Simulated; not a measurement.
# RaI₂ in the fluorite structure

Computed with an electronic-structure code (plane waves, PAW, 600 eV cutoff): PBEsol, scalar-relativistic, no spin polarisation, 6×6×6 k-mesh, Gaussian smearing of 0.05 eV; PAW files: the program's generated set soft_2.

```cif
data_structure
_symmetry_space_group_name_H-M 'P 1'
_symmetry_Int_Tables_number 1
_cell_length_a 6.0431
_cell_length_b 6.0431
_cell_length_c 6.0431
_cell_angle_alpha 60.000
_cell_angle_beta 60.000
_cell_angle_gamma 60.000
_cell_volume 156.05
loop_
_atom_site_label
_atom_site_type_symbol
_atom_site_fract_x
_atom_site_fract_y
_atom_site_fract_z
_atom_site_occupancy
Ra1 Ra 0.00000 0.00000 0.00000 1
I1 I 0.25000 0.25000 0.25000 1
I2 I 0.75000 0.75000 0.75000 1
```

The structure was built from a prototype; whether the compound forms in it isn't claimed.

At this volume the pressure is -1.4 GPa; it isn't quite the equilibrium of this level of theory.

Path: Γ–X–U | K–Γ–L–W–X, with Γ = (0.000, 0.000, 0.000), X = (0.500, 0.000, 0.500), U = (0.625, 0.250, 0.625), K = (0.375, 0.375, 0.750), L = (0.500, 0.500, 0.500), W = (0.500, 0.250, 0.750) in reciprocal vectors of the calculation's cell.

Bands as a text map, energy in eV from the Fermi level (dashes), each leg drawn with the same width:
```
  3.75 |     * **********  **        * ***  *      *****
  3.50 |    * *      *****         ****   **********    
  3.25 |   * * *********  *         *     ***    *******
  3.00 |    *              **      ********  ****       
  2.75 |  **             *****    **       ******       
  2.50 |**            ***   * ****               **     
  2.25 |   ***     ***            *                **   
  2.00 |  *   *****          *   *                   ***
  1.75 |**                    ***                       
  1.50 |                                                
  1.25 |                                                
  1.00 |                                                
  0.75 |                                                
  0.50 |                                                
  0.25 |                                                
  0.00 |------------------------------------------------
 -0.25 |                                                
 -0.50 |                                                
 -0.75 |                                                
 -1.00 |                                                
 -1.25 |                                                
 -1.50 |                                                
 -1.75 |      ***********                     **********
 -2.00 |**************   **********         ************
 -2.25 |     *     *******  **    ***     **      ***   
 -2.50 |  * *           * ***      * *******    **      
 -2.75 |                 **         *****   ******      
 -3.00 |   *        ***** **        ********      ***   
        Γ      X      UK       Γ       L       W       X
```

Task: By these bands, is it a metal or an insulator, and if it has a gap, where are the band edges on this path?

Result: An insulator with a gap of 3.45 eV on the path, the valence band topping at X and the conduction band bottoming at Γ; the smallest direct gap is 3.69 eV.

Formal charges Ra²⁺, I⁻ balance and leave closed shells on every ion, so a band insulator is expected, and the gap is 3.45 eV.

It took of the order of 50 core-seconds on a shared host.

Kohn–Sham gaps of semilocal functionals lie under measured ones, often by a third or more. For elements this heavy, spin–orbit coupling would shift levels and gaps; it isn't included here.
